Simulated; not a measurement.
Property card for Ta₂O₅

Ta$_{2}$O$_{5}$:
```yaml
crystal:
  lattice:
    - [3.66538, 0.00000, 0.00000]
    - [0.00000, 3.85670, 0.00000]
    - [0.00000, 0.00000, 6.45478]
  atoms:
    - { symbol: Ta, position: [0.50000, 0.00000, 0.50000] }
    - { symbol: Ta, position: [0.00000, 0.00000, 0.00000] }
    - { symbol: O, position: [0.50000, 0.50000, 0.50000] }
    - { symbol: O, position: [0.00000, 0.00000, 0.67966] }
    - { symbol: O, position: [0.00000, 0.00000, 0.32034] }
    - { symbol: O, position: [0.00000, 0.50000, 0.00000] }
    - { symbol: O, position: [0.50000, 0.00000, 0.00000] }
```

Space group Pmmm (No. 47); conventional cell a = 3.6654 Å, b = 3.8567 Å, c = 6.4548 Å, α = β = γ = 90.00°.

Method: plane-wave PAW r²SCAN. The cell and atoms are relaxed at this level. Other levels are named where they apply.

Cell and energy:

```
Item                                                            Value
-----------------------------------------------------  --------------
Volume per atom                                              13.04 Å³
Density                                                    8.04 g/cm³
Formation energy from the elements (no fitted shifts)  -2728 meV/atom
```

Electronic structure:

```
Quantity                                                                                                                   Value
---------------------------------------------------------  ---------------------------------------------------------------------
Band gap                                                                                                      0.65 eV (indirect)
Valence-band maximum                                       at R (k = 0.500, 0.500, 0.500 in fractions of the reciprocal vectors)
Conduction-band minimum                                    at X (k = 0.500, 0.000, 0.000 in fractions of the reciprocal vectors)
Smallest direct gap on the standard path                                                                                 0.94 eV
Electron effective mass                                                                     0.25, 1.0, 8.4 mₑ (principal values)
Electron effective mass with spin–orbit coupling                                            0.32, 1.0, 3.8 mₑ (principal values)
HSE06 gap on the r²SCAN cell                                                                                             1.57 eV
Gap with spin–orbit coupling                                                                                             0.56 eV
Z2 indices of the occupied bands with spin–orbit coupling                                                                0;(000)
```

Mechanics:

```
Property                                                                                                                                      Result
--------------------------------------------  ------------------------------------------------------------------------------------------------------
Bulk modulus (Birch–Murnaghan fit)                                                                                                           213 GPa
Pressure derivative B′                                                                                                                           4.7
Elastic constants (relaxed ions, GPa)         C11 = 697, C22 = 818, C33 = 309, C12 = 56.9, C13 = 131, C23 = 30.5, C44 = 47.0, C55 = 44.4, C66 = 83.4
Mechanical stability                                                                                          stable (all eigenvalues of C positive)
Hill bulk and shear moduli                                                                                                           233 and 109 GPa
Young's modulus                                                                                                                              284 GPa
Poisson's ratio                                                                                                                                 0.30
Debye temperature from the elastic constants                                                                                                   521 K
```

Dielectric response:

```
Property                                                                  Value
----------------------------------------  -------------------------------------
Electronic dielectric constant ε∞ (DFPT)        6.12 (xx), 6.66 (yy), 4.62 (zz)
Born charges (a third of the trace)       Ta +8.38 to +8.39, O -3.62 to -3.16 e
```

Phonons:

```
Quantity                                                                      Result
--------------------------------------------------  --------------------------------
Highest zone-centre frequency (without LO–TO term)                          878 cm⁻¹
Zone-centre stability                               unstable, softest mode 386i cm⁻¹
Dynamical stability on the path                          unstable, down to 389i cm⁻¹
```

Charges:

```
Property                                       Value
-------------  -------------------------------------
Bader charges  Ta +3.07 to +3.10, O -1.26 to -1.16 e
```

The first step of the workflow began from a Materials Project structure, measured or hypothetical; the Crystallography Open Database copy checked does not list it. COD files the formula under space group No. 49. Its standing as an ambient phase is unchecked. The cell was relaxed with r²SCAN under the symmetry of its start. No spin polarisation was allowed. The references are the lowest solids computed at this level, not always the standard phases (solids in place of the gases). Scalar-relativistic: spin–orbit coupling is off unless named, which matters more the heavier the elements.

Potentials: the earlier of the program's two PAW sets. The files were generated under PBE; for other functionals the program regenerates the frozen cores, and for LDA and PBEsol the local potential too.
